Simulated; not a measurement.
Starting cell, YN (rock salt):

```
CELL_PARAMETERS angstrom
      0.00000     2.42806     2.42806
      2.42806     0.00000     2.42806
      2.42806     2.42806     0.00000
ATOMIC_POSITIONS crystal
  Y  0.50000 0.50000 0.50000
  N  0.00000 0.00000 0.00000
```

A phonon eigenvector at Γ is frozen into this cell: atom i moves by Q times the vector below, so Q is the largest atomic displacement, in Å. The cell is held. It is one choice among 3 degenerate patterns.

| atom | x | y | z |
|---|---|---|---|
| Y1 | 0.000 | 0.000 | 0.158 |
| N2 | 0.000 | 0.000 | -1.000 |

Calculation: PBEsol (plane waves to 420 eV, PAW, scalar-relativistic). k mesh 12×12×12 (Γ-centred), Fermi-Dirac smearing 0.05 eV. Energies are smeared free energies. The relaxation of YN began in Pnma and ended in this group. YN is run without spin polarisation. YN was relaxed with its symmetry unable to fall. The zero of ΔE is the undisplaced structure.

| Q (Å) | ΔE (meV/cell) |
|---|---|
| -0.180 | 66.8 |
| -0.150 | 40.9 |
| -0.120 | 22.8 |
| -0.090 | 11.0 |
| -0.060 | withheld |
| -0.030 | 0.9 |
| 0.000 | 0.0 |
| 0.030 | 0.9 |
| 0.060 | withheld |
| 0.090 | 11.0 |
| 0.120 | 22.8 |
| 0.150 | 40.9 |
| 0.180 | 66.8 |

Task: Fit an even polynomial form (powers 2, 4, 6) to the given rows and predict ΔE at Q = -0.060.

Result: Least squares on the 11 given rows: ΔE = (1051)·Q² + (40930)·Q⁴ + (-300700)·Q⁶, in meV/cell with Q in Å; root-mean-square residual 0.05 meV/cell. At -0.060 the fit gives 4.3 meV/cell; the calculation gives 4.2 meV/cell, so the interpolation is off by 0.1 (+2.4 %). The quadratic term alone would give 3.8 meV/cell.

(A displaced cell: forces are minus the slopes of the energy, force constants its curvatures, and phonons follow from these.)
